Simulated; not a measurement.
A starting guess for NaF:

```yaml
crystal:
  lattice:
    - [0.00000, 2.31700, 2.31700]
    - [2.31700, 0.00000, 2.31700]
    - [2.31700, 2.31700, 0.00000]
  atoms:
    - { symbol: Na, position: [0.00000, 0.00000, 0.00000] }
    - { symbol: F, position: [0.50000, 0.50000, 0.50000] }
```

Task: What pressure does PBE (plane waves, PAW) find here?

Result: 2.1 GPa.

Task: Cell and atoms are relaxed under the start's symmetry. What changes?

Result: The volume grows by 4.4 % and the energy changes by -3 meV/atom; space group Fm-3m. Structure at the end of this relaxation, on a 9×9×9 k-mesh:
```yaml
crystal:
  lattice:
    - [0.00000, 2.35046, 2.35046]
    - [2.35046, 0.00000, 2.35046]
    - [2.35046, 2.35046, 0.00000]
  atoms:
    - { symbol: Na, position: [0.00000, 0.00000, 0.00000] }
    - { symbol: F, position: [0.50000, 0.50000, 0.50000] }
```

Symmetry was held in the PBE relaxation.

Potentials: the later of the program's two PAW sets.
